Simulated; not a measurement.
# Polymorphs and borrowed structures of Rb3LuCl6

Rb3LuCl6 was placed in 3 structures, taken from a database of computed structures, borrowed from other compounds or built from prototypes, and relaxed with PBEsol and then r2SCAN+rVV10 in a plane-wave code, symmetry kept. Energies are static, from a final single point; gaps are the least over its mesh and special points. Computed values for non-magnetic cells; some structures come from databases, others from prototypes and may be hypothetical.

```csv
start,ends in,volume (Å³/atom),"energy, r2SCAN+rVV10 (meV/atom)","gap, r2SCAN+rVV10 (eV)",shaken (PBEsol)
database cell Fm-3m (10 atoms),Fm-3m,34.77,0,5.34,not tested
Sm3AuO6 type (No. 2),C2/m,32.73,25,3.72,not tested
Cs3YF6 type (No. 139),I4/mmm,38.82,71,4.58,not tested
```
Energies count from the lowest cell; the last column tells what a randomly displaced small cell does when relaxed without symmetry, which tests only the distortions that fit it.

Of the symmetric cells the lowest is the one started from database cell Fm-3m (10 atoms), which ends in Fm-3m (No. 225), 25 meV an atom below the next (Sm3AuO6 type (No. 2)). Other structures, not tried here, could lie lower.

The cells in order of energy (the first three):
- database cell Fm-3m (10 atoms): Fm-3m, 34.77 Å³ an atom. Rb is surrounded by 12 Cl at 3.95 Å; Rb is surrounded by 6 Cl at 3.02 Å; Lu is surrounded by 6 Cl at 2.56 Å; Cl is surrounded by 1 Lu at 2.56 Å and 5 Rb at 3.02–3.95 Å.
- Sm3AuO6 type (No. 2): C2/m, 32.73 Å³ an atom. Around Rb lie 7 Cl at 3.21–3.62 Å; around Rb lie 6 Cl at 3.16–3.17 Å; around Lu lie 6 Cl at 2.52–2.65 Å; around Cl lie 1 Lu at 2.52 Å and 3 Rb at 3.40–3.44 Å; around Cl lie 5 Rb at 3.16–3.23 Å; around Cl lie 2 Lu at 2.65 Å and 2 Rb at 3.17–3.62 Å.
- Cs3YF6 type (No. 139): I4/mmm, 38.82 Å³ an atom. Around Rb lie 4 Cl at 3.26 Å; around Rb lie 2 Cl at 3.06 Å; around Lu lie 6 Cl at 2.54–2.62 Å; around Cl lie 1 Lu at 2.54 Å and 2 Rb at 3.26 Å; around Cl lie 1 Lu at 2.62 Å and 1 Rb at 3.06 Å.

The lowest symmetric cell:
```yaml
crystal:
  lattice:
    - [0.00000, 5.58127, 5.58127]
    - [5.58127, 0.00000, 5.58127]
    - [5.58127, 5.58127, 0.00000]
  atoms:
    - { symbol: Rb, position: [0.75000, 0.75000, 0.75000] }
    - { symbol: Rb, position: [0.25000, 0.25000, 0.25000] }
    - { symbol: Rb, position: [0.50000, 0.50000, 0.50000] }
    - { symbol: Lu, position: [0.00000, 0.00000, 0.00000] }
    - { symbol: Cl, position: [0.77078, 0.22922, 0.22922] }
    - { symbol: Cl, position: [0.22922, 0.22922, 0.77078] }
    - { symbol: Cl, position: [0.22922, 0.77078, 0.77078] }
    - { symbol: Cl, position: [0.22922, 0.77078, 0.22922] }
    - { symbol: Cl, position: [0.77078, 0.22922, 0.77078] }
    - { symbol: Cl, position: [0.77078, 0.77078, 0.22922] }
```

The runs are scalar-relativistic, without spin-orbit coupling.

Wall times with 10 atoms in the input, where recorded: r2SCAN+rVV10 single point (3 runs), 55 s to 2.2 min each; PBEsol relaxation (2 runs), 97 s to 1.8 min each; r2SCAN+rVV10 relaxation (3 runs), 3.4 to 6.4 min each. They ran on 4 threads of Arm Neoverse V2 or Intel Xeon at 2.5 GHz (Skylake/Cascade Lake). Launch command: `dft run input.yaml --threads 4 --pin off --max-ram 4608MiB --backend cpu --events-out ev --progress --plain --runs-dir out`. Each time covers all that its run computed. The hosts were shared, so the times are rough. The program was a development build.
